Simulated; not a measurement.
Li (dhcp (α-La type)), relaxed and computed with several functionals (plane waves, PAW).

```tsv
functional	a (Å)	c (Å)	V (Å³/atom)
LDA	2.994	9.766	18.96
PBEsol	3.052	10.013	20.20
r²SCAN	3.091	10.137	20.98
r²SCAN+D4	___	___	___
```

### Question
Some entries are withheld; supply them.

### Answer

- r²SCAN+D4, a (Å): 3.087
- r²SCAN+D4, c (Å): 10.123
- r²SCAN+D4, V (Å³/atom): 20.89

Not the usual ambient phase: Li, dhcp (α-La type). All cells were relaxed under the symmetry of their starts (and spin orders); stability against distortions was not tested throughout.

Potentials: the later of the program's two PAW sets.

The program is a plane-wave DFT code.
